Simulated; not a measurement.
Li:
```
CELL_PARAMETERS angstrom
      0.00000     2.16141     2.16141
      2.16141     0.00000     2.16141
      2.16141     2.16141     0.00000
ATOMIC_POSITIONS crystal
  Li 0.00000 0.00000 0.00000
```

Relaxed with PBE. Special points in fractions of this cell's reciprocal vectors: Γ (0.000, 0.000, 0.000); X (0.500, 0.000, 0.500); U (0.625, 0.250, 0.625); K (0.375, 0.375, 0.750); L (0.500, 0.500, 0.500); W (0.500, 0.250, 0.750).

List the band energies nearest the Fermi level at these points for plane-wave PAW PBE.

In eV from the Fermi level; about four levels below and three above (degenerate sets whole), none deeper than 8.9 eV; … stands for higher levels left out; points with the same levels are listed once.

```json
[
 {"k": "Γ", "below": "-3.55", "above": "…"},
 {"k": "X", "below": "–", "above": "1.56 4.74 …"},
 {"k": "U", "below": "–", "above": "2.55 3.09 …"},
 {"k": "L", "below": "–", "above": "0.01 2.95 …"},
 {"k": "W", "below": "–", "above": "3.53 3.53 …"}
]
```

Space group Fm-3m (fcc (Cu type)). The workflow started from a Materials Project entry (that database holds measured and hypothetical structures alike); the Crystallography Open Database files this formula in space group No. 225, but the cells were not matched. It is not the phase usual at ambient conditions (space group No. 229). Symmetry was held in the PBE relaxation; whether a distortion lowers the energy is not shown.

Potentials: the later of the program's two PAW sets.
